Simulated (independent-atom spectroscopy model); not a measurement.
**Sr₃Tl₅: ion backscattering**

Material: Sr₃Tl₅, density 7.959 g/cm³ (from a DFT-relaxed cell). Simulated ion backscattering from a thin film (Rutherford cross sections with L'Ecuyer screening, mean atomic weights, no energy loss or resonances); ideal resolution, and atoms about as light as the ion give no peak.

Input settings:

```yaml
task: "rbs"
elements: ["Sr", "Tl"]
counts: [3, 5]
density: 7.959   # g/cm^3
ion: "Li"
ion_energy: 3.0   # MeV
scattering_angle: 165   # deg
```

Conditions: 3 MeV ⁷Li ions, scattering angle 165°.

```
energy (keV)  assignment  relative intensity  kinematic factor  cross section (b/sr)
        2188          Sr                13.2            0.7294                  1.90
        2621          Tl               100.0            0.8737                  8.62
```
